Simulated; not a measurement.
# BaH: balancing the decomposition

These are results of DFT PBE, scalar-relativistic, plane waves, PAW, not measurements. All cells share a 420 eV cutoff and Γ-centred k meshes spaced at most about 0.3 Å⁻¹ (about 0.25 or finer for metals, 2π included). No spin polarisation.

Formation energies are uncorrected and refer to the elements' standard structures at the same level (H₂ as a molecule).

Temperature and zero-point effects are left out. With hydrogen, zero-point motion can shift formation energies by some tens of meV/atom.

A trial sheet of BaH (reached from: BeSi type; relaxed: layer group p-6m2 (No. 78), a = 4.437 Å, b = 4.437 Å, γ = 120.0°, thickness 0.00 Å between the outermost nuclei) has a formation energy of 0.141 eV/atom. At its composition the lowest mixture among the elements and 1 reference phase computed alike (others may be missing) consists of these:

```tsv
phase	source	ΔE_f (eV/atom)
Ba (solid)	element	-0.001
BaH2 (Pnma)	Materials Project	-0.511
```

The lowest database cell of Ba (-0.001) lies slightly below the reference, hence the non-zero entry.

Question: Write the balanced decomposition and find its energy per atom, per formula unit and per mole of formula units.

Answer: Balancing Ba and H gives 2 BaH → Ba + BaH2. The left side holds 4 atoms, and the products take 1/4 (Ba) and 3/4 (BaH2) of them. The mixture therefore lies at 1/4 × (-0.001) + 3/4 × (-0.511) = -0.384 eV/atom. The reaction energy is -0.384 − (0.141) = -0.525 eV/atom. Times 2 atoms that is -1.050 eV per BaH, and times 96.485 it is -101 kJ per mole of BaH. Decomposition is downhill, so the trial structure is unstable against this mixture. The rivals are bulk phases, so the margin includes the cost of making a free sheet.
